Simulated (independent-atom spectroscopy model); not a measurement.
Electron backscattering and penetration of Pr₃S₄

Material: Pr₃S₄, density 5.817 g/cm³ (from a cell in the Crystallography Open Database). Monte Carlo simulation with 6000 electron tracks, free-atom Dirac elastic cross sections and the Joy-Luo stopping power; no straggling, secondaries or channelling.

Input settings:

```yaml
task: "sem"
elements: ["Pr", "S"]
counts: [3, 4]
density: 5.817   # g/cm^3
beam_energy: [5, 7, 15]   # keV
tilt: 60   # deg
```

Beam tilt 60° from the normal.

```csv
beam (keV),backscatter coefficient,mean exit energy / beam energy,depth holding 99 % of tracks (nm),median deposition depth (nm),radius holding 90 % of exits (nm)
5,0.54,0.77,160,40,100
7,0.55,0.78,270,67,160
15,0.55,0.80,900,230,520
```

Run: 0.69 s of CPU time on 1 thread of Intel(R) Xeon(R) Processor @ 2.60GHz (shared host), peak memory 0.87 GiB.
